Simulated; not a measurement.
**Molecular dynamics of ThRh2Ge2 (ThCr2Si2-type structure)**

Computed with an electronic-structure code (plane waves, PAW, 420 eV cutoff): PBEsol, scalar-relativistic, no spin polarisation, 4×4×4 k-mesh, Gaussian smearing of 0.05 eV. The datasets are the program's generated set soft_2.

The start was a prototype's sites filled with these elements; the Crystallography Open Database holds the compound in this structure.

A 1×1×2 supercell of the relaxed crystal (10 atoms) starts from its ideal positions with Maxwell–Boltzmann velocities for 900 K; NVE (no thermostat), time step 2.0 fs.

```xyz
10
Lattice="-2.069 2.069 5.172 2.069 -2.069 5.172 4.139 4.139 -10.344" Properties=species:S:1:pos:R:3 pbc="T T T"
Th    0.000    0.000    0.000
Rh    0.000    2.069    2.586
Rh    2.069    0.000    2.586
Ge    0.000    0.000    3.916
Ge    0.000    0.000    6.428
Th    2.069    2.069   -5.172
Rh    2.069    4.139   -2.586
Rh    4.139    2.069   -2.586
Ge    2.069    2.069   -1.256
Ge    2.069    2.069    1.256
```

Problem. How do temperature, potential energy and pressure develop over the first steps?

Solution. Kinetic energy flows into the lattice: the temperature goes from 900 K to a minimum of 296 K at 46 fs and stands at 306 K after 80 fs, with the potential energy 69 meV/atom over the start. All atoms start at the bottom of their wells, so equipartition hands about half of the kinetic energy to the potential: the mean over the second half of the steps is 323 K against 450 K for an even split. The run is far too short for thermal averages. The temperature counts 3N − 3 degrees of freedom, and the pressure holds the kinetic part.

```csv
t (fs),T (K),E_pot − E_pot(0) (meV/atom),P (GPa),rms shift (Å),drift of the conserved energy (meV/atom)
0.0,900,0.0,0.70,0.000,0.00
8.0,847,6.1,0.98,0.035,0.01
16.0,709,22.3,1.47,0.068,0.03
24.0,536,42.4,2.00,0.097,0.06
32.0,390,59.5,2.41,0.119,0.08
40.0,310,68.7,2.60,0.136,0.08
48.0,298,70.1,2.57,0.148,0.07
56.0,323,67.2,2.42,0.157,0.05
64.0,346,64.5,2.29,0.163,0.03
72.0,341,65.0,2.24,0.168,0.03
80.0,306,69.1,2.28,0.172,0.04
```

Positions (Å) and forces (eV/Å) at t = 50.0 fs:

```xyz
10
Lattice="-2.069 2.069 5.172 2.069 -2.069 5.172 4.139 4.139 -10.344" Properties=species:S:1:pos:R:3:forces:R:3 pbc="T T T"
Th    0.067    0.020   -0.104   -0.630   -0.184    0.493
Rh    0.028    2.053    2.505   -0.350    0.191   -0.385
Rh    2.093    0.016    2.414   -0.040   -0.168    0.942
Ge   -0.009    0.087    3.787    0.349   -0.276    1.389
Ge   -0.050   -0.073    6.467    0.003   -0.125   -0.206
Th    2.008    2.111   -5.060    0.712   -0.561   -0.667
Rh    2.089    4.174   -2.360   -0.144   -1.060   -1.063
Rh    4.037    1.937   -2.485    1.012    1.051   -0.822
Ge    2.039    1.973   -1.220   -0.569    0.759   -0.516
Ge    2.181    2.095    1.178   -0.342    0.372    0.834
```

Spin–orbit coupling, which matters for such heavy elements, is left out. The k-mesh is coarse, so small energy differences aren't converged.

The run behind this (10 atoms in its input) took 4.9 min (wall time) on 8 threads (processor not recorded). The command was `dft run input.yaml --threads 8 --pin off --max-ram 12288MiB --backend cpu --events-out ev --progress --plain --runs-dir out`. The program was a development build.
